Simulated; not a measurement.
Here is the system:

SiBCN:
```cif
data_C3B3N3Si3
_chemical_formula_sum 'B3 N3 Si3 C3'
_space_group_name_H-M_alt 'R3m :H'
_space_group_IT_number 160
_space_group_name_Hall 'R 3 -2"'
_cell_length_a 2.83027
_cell_length_b 2.83027
_cell_length_c 13.92581
_cell_angle_alpha 90.000
_cell_angle_beta 90.000
_cell_angle_gamma 120.000
loop_
_atom_site_label
_atom_site_type_symbol
_atom_site_symmetry_multiplicity
_atom_site_Wyckoff_symbol
_atom_site_fract_x
_atom_site_fract_y
_atom_site_fract_z
_atom_site_occupancy
B1 B 3 a 0.00000 0.00000 0.99432 1
N1 N 3 a 0.00000 0.00000 0.11874 1
Si1 Si 3 a 0.00000 0.00000 0.50421 1
C1 C 3 a 0.00000 0.00000 0.63276 1
```
(The calculation used a cell of 4 atoms; values per cell refer to that cell.)

This is the PBEsol-relaxed structure.

Question: All from the unnamed program at the PBEsol level (PAW), unless another level is named. Predict the static dielectric constant ε0 (ions relaxed, cell fixed).

Answer: 10.3 (xx = yy), 12.1 (zz).

Question: Predict the electronic dielectric constant ε∞ (DFPT).

Answer: 6.13 (xx = yy), 6.70 (zz).

Question: And the Born charges (a third of the trace)?

Answer: B +1.54, N -2.61, Si +3.13, C -2.06 e.

The start of the workflow was typed in or built on a structure type; neither database checked (COD, Materials Project) lists it. Whether it is the stable phase at ambient conditions was not checked. The PBEsol relaxation kept the symmetry of its start; of distortions, only those at the zone centre were tested. The volume moved by -19 % from the start of the relaxation.

Potentials: the earlier of the program's two PAW sets. The files were generated under PBE; for other functionals the program regenerates the frozen cores, and for LDA and PBEsol the local potential too.
